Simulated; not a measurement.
K₃MnCrO₈:
Space group R3m, hexagonal axes (No. 160); a = 5.755 Å, b = 5.755 Å, c = 21.165 Å, α = 90.00°, β = 90.00°, γ = 120.00°

```csv
atom,site,symmetry,x,y,z
K,3a,3m,0.0000,0.0000,0.7046
K,3a,3m,0.0000,0.0000,0.2992
K,3a,3m,0.0000,0.0000,0.4927
Mn,3a,3m,0.0000,0.0000,0.9058
Cr,3a,3m,0.0000,0.0000,0.0913
O,9b,.m,0.5154,0.0308,0.2643
O,9b,.m,0.1547,0.3095,0.0646
O,3a,3m,0.0000,0.0000,0.8308
O,3a,3m,0.0000,0.0000,0.1688
```
(The calculation used a cell of 13 atoms; values per cell refer to that cell.)

Relaxed at zero pressure with DFT-r²SCAN with PAW potentials.

Q: The volume is lowered by 3 % and shape and atoms relax at that volume. What pressure results, and how do the axes share the change?

A: 1.0 GPa; a -1.1 %, b -1.1 %, c -0.7 %; the energy rises by 1 meV/atom.

Q: The gap sampled on the k-mesh is 1.07 eV before. And after?

A: 1.05 eV.

Q: Give the new structure.

A: 
Space group R3m, hexagonal axes (No. 160); a = 5.689 Å, b = 5.689 Å, c = 21.010 Å, α = 90.00°, β = 90.00°, γ = 120.00°

```
atom  site  symmetry       x       y       z
----  ----  --------  ------  ------  ------
K       3a        3m  0.0000  0.0000  0.7041
K       3a        3m  0.0000  0.0000  0.2988
K       3a        3m  0.0000  0.0000  0.4934
Mn      3a        3m  0.0000  0.0000  0.9058
Cr      3a        3m  0.0000  0.0000  0.0914
O       9b        .m  0.5138  0.0276  0.2645
O       9b        .m  0.1562  0.3123  0.0644
O       3a        3m  0.0000  0.0000  0.8303
O       3a        3m  0.0000  0.0000  0.1695
```

The phase is kept; no other phase was compared at this pressure.

The first step of the workflow began from a Materials Project structure, measured or hypothetical; the Crystallography Open Database copy checked does not list it. Whether it is the stable phase at ambient conditions was not checked. Symmetry was held in the r²SCAN relaxation; its stability against distortions is not shown here. No spin polarisation was allowed. No Hubbard U is applied.

Potentials: the later of the program's two PAW sets.
